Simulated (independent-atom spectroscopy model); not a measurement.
YbInAu: ion backscattering

Material: YbInAu, density 11.641 g/cm³ (from a cell in the Crystallography Open Database). Calculated for a thin film: kinematic factor at the mean atomic weight, Rutherford cross section in the laboratory frame with L'Ecuyer screening, area = atoms × cross section. Energy loss, isotope splitting and nuclear resonances are left out, resolution is ideal, and atoms about as light as the ion give no peak.

Conditions: 2 MeV ⁴He ions, scattering angle 150°.

```
energy (keV)  assignment  relative intensity  kinematic factor  cross section (b/sr)
        1756          In                38.7            0.8780                  3.53
        1835          Yb                78.7            0.9173                  7.18
        1854          Au               100.0            0.9270                  9.13
```
